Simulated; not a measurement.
Data:

TePb:
```
TePb
1.0
    0.00000     3.28429     3.28429
    3.28429     0.00000     3.28429
    3.28429     3.28429     0.00000
Te Pb
1 1
Cartesian
  0.00000   0.00000   0.00000
  3.28429   3.28429   3.28429
```

This is the PBE-relaxed structure.

Q: All from PBE in a plane-wave PAW code, unless another level is named. Estimate the formation energy from the elements (no fitted shifts).

A: -39 kJ/mol of atoms.

Q: Next, the HSE06 gap on the PBE cell?

A: 1.23 eV.

Q: Give the hole effective mass.

A: 0.092, 0.092, 0.52 mₑ (principal values).

Q: And the valence-band maximum?

A: at L.

Q: Next, the weight of the valence-edge state by species (Voronoi cells)?

A: Te 69 %, Pb 31 %.

Q: And the Z2 indices of the occupied bands with spin–orbit coupling?

A: 0;(000).

Space group Fm-3m (rock salt). The PBE relaxation kept the symmetry of its start; of distortions, only those at the zone centre were tested. The references are the lowest solids computed at this level, not always the standard phases. Scalar-relativistic: spin–orbit coupling is off unless named, which matters more the heavier the elements.

Potentials: the later of the program's two PAW sets.
